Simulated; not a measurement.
Relaxed-ion elastic tensor of AlBN$_{2}$ (chalcopyrite, I-42d) in GPa (Voigt order), PBEsol in a plane-wave PAW code; density 3.43 g/cm³, 7.95 Å³ per atom.

```
487  158  210  0.0  0.0  0.0
158  487  210  0.0  0.0  0.0
210  210  333  0.0  0.0  0.0
0.0  0.0  0.0  256  0.0  0.0
0.0  0.0  0.0  0.0  256  0.0
0.0  0.0  0.0  0.0  0.0  216
```

Task: Is the crystal mechanically stable?

Result: Yes: the smallest eigenvalue of C is 154 GPa.

Task: Work out the Voigt, Reuss and Hill averages.

Result: K_V = 274, K_R = 269, K_H = 271; G_V = 194, G_R = 159, G_H = 177 GPa.

Task: Give Young's modulus, Poisson's ratio, Pugh's ratio and the universal anisotropy index.

Result: E = 9KG/(3K + G) = 435 GPa; ν = 0.23; K/G = 1.54 (brittle by the Pugh limit of 1.75); A_U = 5G_V/G_R + K_V/K_R − 6 = 1.13.

Task: Estimate the sound speeds and the Debye temperature.

Result: v_l = √((K + 4G/3)/ρ) = 12100 m/s, v_t = √(G/ρ) = 7170 m/s, mean 7940 m/s; Θ = (h/k)(3n/4πV)^(1/3) v_m = 1180 K.

Task: Solve the Christoffel equation for the three sound speeds along x, y, z.

Result: Eigenvalues of C_ijkl n_j n_l equal ρv² (piezoelectric stiffening left out). In km/s, slowest first: x 7.93, 8.64, 11.91; y 7.93, 8.64, 11.91; z 8.64, 8.64, 9.85.

Task: How much does each axis shrink under pressure?

Result: Linear compressibilities β_i = Σ_j S_ij (j = 1 to 3): x 0.97, y 0.97, z 1.8 per TPa.

The start of the workflow was typed in or built on a structure type; neither database checked (COD, Materials Project) lists it. Its standing as an ambient phase is unchecked. The PBEsol relaxation kept the symmetry of its start; of distortions, only those at the zone centre were tested.

Potentials: the earlier of the program's two PAW sets. The files were generated under PBE; for other functionals the program regenerates the frozen cores, and for LDA and PBEsol the local potential too.
